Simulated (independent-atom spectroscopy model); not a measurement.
**LiNiP: X-ray fluorescence**

Material: LiNiP, density 3.96 g/cm³ (from a DFT-relaxed cell). Calculated with the Sherman equation for a thick sample under monochromatic light: primary fluorescence only, ideal detector. Only a fixed set of main lines is modelled (Kα, Kβ; from Sc Lℓ, Lη, Lα, Lβ1-4,6,15, Lγ1-3; from Gd Mα and Mβ, which are rough), and Siegbahn partners within 80 eV are merged at their weighted mean. Lines under 1 keV or 0.3 % are left out.

Input settings:

```yaml
task: "xrf"
elements: ["Li", "Ni", "P"]
counts: [1, 1, 1]
density: 3.96   # g/cm^3
photon_energy: 17.479   # keV
incidence_angle: 45   # deg
take_off_angle: 45   # deg
```

Conditions: 17.479 keV photons, incidence 45°, take-off 45° from the surface.

```csv
energy (keV),assignment,relative intensity,depth (μm)
7.472,"Ni Kα1,2",100.0,18
8.265,"Ni Kβ1,3",16.3,22
```

The depth is the 1/e sampling depth of each line in this geometry.

No peak is listed for Li, P: its lines are not excited, lie outside the range or fall under the cut.
